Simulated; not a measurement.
LaCoSi₃ in space group I4mm (No. 107; La on 2a, Co on 2a, Si on 2a, Si on 4b), the unnamed program at the r²SCAN level (PAW), all energies at zero smearing, with the estimated change up to a 700 eV cutoff added, with one set of potentials and settings (totals compare only within such a set). Cell of 5 atoms (1 La, 1 Co, 3 Si): -13316.539 eV.

| element | reference phase | E (eV/atom) |
|---|---|---|
| La | P6_3/mmc, 4 atoms in the cell | -6264.6784 |
| Co | Fm-3m, 1 atoms in the cell, spin-polarised | -5131.5584 |
| Si | Fd-3m, 2 atoms in the cell | -639.0667 |

Formation energy per atom, worked out: (-13316.539 − 1×(-6264.6784) − 1×(-5131.5584) − 3×(-639.0667))/5 = -0.620 eV/atom (-60 kJ per mol of atoms), at 0 K, without zero-point energy or fitted corrections.

The workflow started from a Materials Project entry (that database holds measured and hypothetical structures alike); the Crystallography Open Database copy checked does not list it. Whether it is the stable phase at ambient conditions was not checked. The r²SCAN relaxation kept the symmetry of its start; its stability against distortions is not shown here. The run is not spin-polarised. The references are the lowest solids computed at this level, not always the standard phases. Scalar-relativistic: spin–orbit coupling is off unless named, which matters more the heavier the elements.

Potentials: the later of the program's two PAW sets.
